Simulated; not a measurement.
The cell whose phonons are given is a generated cell of TaAs: the first start was made by placing the elements on the sites of a structure type, and the end was not matched to a known phase here, so it may be hypothetical. Known forms of TaAs include space group No. 109.

Phonons of a relaxed structure of TaAs by density-functional perturbation theory (low response-accuracy setting, no LO–TO term) at Γ and zone-boundary points with q components 0 or ½ of the primitive reciprocal vectors. Calculation: PBE (plane waves to 420 eV, PAW, scalar-relativistic). Γ-centred k-mesh 14×10×10, Fermi–Dirac smearing 0.05 eV. The values are rounded to 5 cm⁻¹; in metals and narrow-gap cells they move by 10 % and more with mesh and smearing.

```
TaAs
1.0
    3.55274     0.00000     0.00000
    0.00000     4.85066     0.00000
   -1.77186     0.00000     4.60667
Ta As
2 2
Direct
  0.21017   0.75000   0.42063
  0.78983   0.25000   0.57937
  0.91134   0.75000   0.82422
  0.08866   0.25000   0.17578
```

Space group Cmcm (No. 63).

```json
[
 {"q": "Γ", "wavenumbers (cm⁻¹; i marks imaginary)": "0 (×3), 60, 95, 100, 190, 205, 210, 240, 255, 265"},
 {"q": "(½, 0, 0)", "wavenumbers (cm⁻¹; i marks imaginary)": "55, 65, 75, 105, 110, 125, 195, 200, 215, 230, 250, 255"},
 {"q": "(0, ½, 0)", "wavenumbers (cm⁻¹; i marks imaginary)": "50 (×2), 70 (×2), 105 (×2), 200 (×2), 205 (×2), 270 (×2)"},
 {"q": "(½, ½, 0)", "wavenumbers (cm⁻¹; i marks imaginary)": "60 (×2), 110 (×2), 125 (×2), 190 (×2), 210 (×2), 255 (×2)"}
]
```

No instability shows at these points (nothing beyond 15i cm⁻¹, the threshold used here). Other wavevectors were not sampled, so this does not prove stability.

No spin polarisation in the result.
